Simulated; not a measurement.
ZnGeO3 in space group R-3 (No. 148; Zn on 6c, Ge on 6c, O on 18f) under volume change, r²SCAN in a plane-wave PAW code, shape and atoms relaxed at each volume.

```csv
V (Å³/atom),E − E(relaxed) (meV/atom),P (GPa),gap on the k-mesh (eV)
8.974,57.8,22.83,3.99
9.270,[?],[?],[?]
9.566,[?],[?],[?]
9.862,0.0,0.01,3.21
10.158,4.9,-5.16,2.98
10.454,18.3,-9.15,2.77
10.749,37.8,-11.59,2.61
```

**Question.** What belongs in the gaps?

**Answer.** 
- 9.270, E − E(relaxed) (meV/atom): 24.1
- 9.270, P (GPa): 13.88
- 9.270, gap on the k-mesh (eV): 3.72
- 9.566, E − E(relaxed) (meV/atom): 5.7
- 9.566, P (GPa): 6.32
- 9.566, gap on the k-mesh (eV): 3.46

**Question.** What does a third-order Birch–Murnaghan fit give for V₀, B₀ and B′?

**Answer.** V₀ = 9.86 Å³/atom, B₀ = 182 GPa, B′ = 6.3.

**Question.** How does the gap respond to pressure near equilibrium?

**Answer.** dE_g/d ln V ≈ -7.7 eV, so dE_g/dP = −(dE_g/d ln V)/B₀ ≈ 42 meV/GPa (for the gap sampled on this mesh).

The first step of the workflow began from a Materials Project structure, measured or hypothetical; the Crystallography Open Database copy checked does not list it. Whether it is the stable phase at ambient conditions was not checked. The r²SCAN relaxation kept the symmetry of its start; its stability against distortions is not shown here. Spin–orbit coupling is left out wherever it is not named.

Potentials: the later of the program's two PAW sets.
